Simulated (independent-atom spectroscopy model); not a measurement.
Simulated primary fluorescence of a thick homogeneous sample (Sherman equation, xraylib cascade cross sections); no secondary enhancement or detector response. Only a fixed set of main lines is modelled (Kα, Kβ; from Sc Lℓ, Lη, Lα, Lβ1-4,6,15, Lγ1-3; from Gd Mα and Mβ, which are rough), and Siegbahn partners within 80 eV are merged at their weighted mean. Lines under 1 keV or 0.3 % are left out. Conditions: 30 keV photons, incidence 45°, take-off 45° from the surface.

Q: Every element of the compound shows at least one peak. Which elements are present, and in what ratio?

```tsv
energy (keV)	relative intensity
2.121	0.32
3.286	0.42
3.443	0.50
8.494	0.61
9.628	1.6
9.713	14.5
11.205	1.6
11.443	12.5
11.583	4.3
11.610	2.0
13.382	2.2
13.709	0.41
13.807	0.43
24.002	46.7
24.210	88.5
25.044	52.9
25.271	100.0
27.263	28.3
27.863	5.3
28.471	27.6
29.112	5.3
```

A: In₃Sn₃Au₄. Assignments: 2.121 Au Mα1,2, 3.286 In Lα1,2, 3.443 Sn Lα1,2, 8.494 Au Lℓ, 9.628 Au Lα2, 9.713 Au Lα1, 11.205 Au Lβ4, 11.443 Au Lβ1, 11.583 Au Lβ2,15, 11.610 Au Lβ3, 13.382 Au Lγ1, 13.709 Au Lγ2, 13.807 Au Lγ3, 24.002 In Kα2, 24.210 In Kα1, 25.044 Sn Kα2, 25.271 Sn Kα1, 27.263 In Kβ1,3, 27.863 In Kβ2, 28.471 Sn Kβ1,3, 29.112 Sn Kβ2. In a thick sample the intensity ratios also depend on absorption in the matrix, so the composition follows only by matching a full calculation.
